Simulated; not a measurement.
Mo₂TiC₂O₂:
```
CELL_PARAMETERS angstrom
      2.94127     0.00000     0.00000
     -1.47064     2.54722     0.00000
      0.00000     0.00000    41.00000
ATOMIC_POSITIONS crystal
  O  0.66667 0.33333 0.40754
  Mo 0.33333 0.66667 0.43675
  C  0.66667 0.33333 0.46836
  Ti 0.00000 0.00000 0.50000
  C  0.33333 0.66667 0.53164
  Mo 0.66667 0.33333 0.56325
  O  0.33333 0.66667 0.59246
```
The layer is periodic in x and y and isolated along z.

Relaxed with PBE.

**Question.** All from DFT-PBE with PAW potentials, unless another level is named. Give the highest zone-centre frequency.

**Answer.** 764 cm⁻¹.

**Question.** Give the dynamical stability at Γ.

**Answer.** no clearly imaginary mode.

Space group P-3m1 (ordered double-metal MXene-type). The layer was typed in or built on a layer type; whether it exists free-standing was not checked. Symmetry was held in the PBE relaxation. The run is not spin-polarised. No Hubbard U is applied. Without spin polarisation and U, an open-shell compound can come out a false metal. As this level gives no gap, phonon frequencies hold no LO–TO term and depend on the k-mesh and smearing (Fermi–Dirac, 0.1 eV here).

Potentials: the later of the program's two PAW sets.
